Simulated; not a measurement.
MgTiNO in space group P4/nmm (No. 129; Ti on 2c, N on 2c, Mg on 2c, O on 2c) at seven volumes, the unnamed program at the PBEsol level (PAW), shape and atoms relaxed at each. One row is withheld.

```json
[
 {"V (Å³/atom)": "8.536", "P (GPa)": "24.49"},
 {"V (Å³/atom)": "8.818", "P (GPa)": "14.93"},
 {"V (Å³/atom)": "9.099", "P (GPa)": "6.83"},
 {"V (Å³/atom)": "9.381", "P (GPa)": "0.00"},
 {"V (Å³/atom)": "9.662", "P (GPa)": "-5.73"},
 {"V (Å³/atom)": "9.943", "P (GPa)": "-10.48"},
 {"V (Å³/atom)": "10.225", "P (GPa)": "?"}
]
```

Q: Fit the shown pressures and predict the withheld one.

A: Third-order Birch–Murnaghan: P = (3/2)B₀(x^(7/2) − x^(5/2))[1 + (3/4)(B′ − 4)(x − 1)] with x = (V₀/V)^(2/3). Least squares on the six rows gives V₀ = 9.382 Å³/atom, B₀ = 207.4 GPa, B′ = 4.72. At V = 10.225, x = 0.9443 and P = -14.57 GPa. The run itself gave -14.32 GPa.

The start of the workflow was typed in or built on a structure type; neither database checked (COD, Materials Project) lists it. Its standing as an ambient phase is unchecked. Symmetry was held in the PBEsol relaxation; whether a distortion lowers the energy is not shown. The workflow began spin-polarised and lost its moments.

Potentials: the earlier of the program's two PAW sets. The files were generated under PBE; for other functionals the program regenerates the frozen cores, and for LDA and PBEsol the local potential too.
